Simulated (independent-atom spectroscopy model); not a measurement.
Model calculation of the specular X-ray reflectivity by Parratt recursion with Névot-Croce roughness and Henke factors; no beam divergence or background; θ is the grazing angle of incidence, not 2θ. Photon energy 6930.3 eV (λ = 1.7890 Å).

Q: A film of Pd lies on MgO (density 3.58 g/cm³, roughness 0.65 nm). What thickness, density and surface roughness give this curve?

(θ (°), log₁₀ R): (0.090, -0.02), (0.130, -0.02), (0.170, -0.03), (0.210, -0.04), (0.250, -0.05), (0.290, -0.06), (0.330, -0.08), (0.370, -0.09), (0.410, -0.12), (0.450, -0.15), (0.490, -0.21), (0.530, -0.38), (0.570, -0.67), (0.610, -1.00), (0.650, -1.10), (0.690, -1.30), (0.730, -1.62), (0.770, -1.46), (0.810, -1.77), (0.850, -2.03), (0.890, -1.79), (0.930, -2.02), (0.970, -2.44), (1.010, -2.13), (1.050, -2.17), (1.090, -2.66), (1.130, -2.57), (1.170, -2.37), (1.210, -2.63), (1.250, -3.04), (1.290, -2.71), (1.330, -2.67), (1.370, -3.07), (1.410, -3.20), (1.450, -2.90), (1.490, -2.99), (1.530, -3.43), (1.570, -3.34), (1.610, -3.12), (1.650, -3.30)

A: The curve was made with thickness 31.9 nm, density 11.56 g/cm³ and roughness 0.4 nm. In a fit the fringe spacing fixes the thickness, the fringe contrast, and the critical angle where the film's is the higher one, the density, and the decay at high angle the roughness. Three successive clear minima on this grid, from 1.25° to 1.53°, give λ/(2Δsin θ) ≈ 37 nm without a refraction correction.
